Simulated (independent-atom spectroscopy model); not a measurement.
# X-ray reflectivity of Be / Nb₂O₅ / MoSe₂ / SiC

Calculated: specular X-ray reflectivity by Parratt recursion with Névot-Croce roughness and Henke factors; no beam divergence or background; θ is the grazing angle of incidence, not 2θ. Photon energy 17479.3 eV; layers from the top.

| layer | density (g/cm³) | thickness (nm) | roughness of its top (nm) |
| --- | --- | --- | --- |
| Be | 1.69 | 18.6 | 0.91 |
| Nb₂O₅ | 4.59 | 11.9 | 0.51 |
| MoSe₂ | 6.73 | 8.21 | 0.61 |
| SiC | 3.21 | substrate | 0.41 |

(θ (°), log₁₀ R): (0.060, 0.00), (0.070, 0.00), (0.080, 0.00), (0.090, 0.00), (0.100, -0.01), (0.110, -0.02), (0.120, -0.03), (0.130, -0.05), (0.140, -0.10), (0.150, -0.28), (0.160, -0.79), (0.170, -1.20), (0.180, -1.17), (0.190, -1.23), (0.200, -1.22), (0.210, -1.18), (0.220, -1.25), (0.230, -1.48), (0.240, -1.97), (0.250, -3.02), (0.260, -3.50), (0.270, -2.90), (0.280, -2.93), (0.290, -2.95), (0.300, -2.83), (0.310, -2.85), (0.320, -3.19), (0.330, -3.92), (0.340, -3.19), (0.350, -2.75), (0.360, -2.60), (0.370, -2.62), (0.380, -2.72), (0.390, -2.82), (0.400, -2.88), (0.410, -2.99), (0.420, -3.26), (0.430, -3.90), (0.440, -4.89), (0.450, -3.73), (0.460, -3.41), (0.470, -3.36), (0.480, -3.47), (0.490, -3.69), (0.500, -3.92), (0.510, -4.17), (0.520, -4.56), (0.530, -4.72), (0.540, -4.18), (0.550, -3.83), (0.560, -3.69), (0.570, -3.70), (0.580, -3.83), (0.590, -4.02), (0.600, -4.23), (0.610, -4.44), (0.620, -4.73), (0.630, -4.90), (0.640, -4.54), (0.650, -4.20)

The reflectivity stays below one half from 0.16° on. Away from its ends the grid shows 8 minima deeper than 0.02 in log₁₀ R, and log₁₀ R is -4.2 at 0.65°.
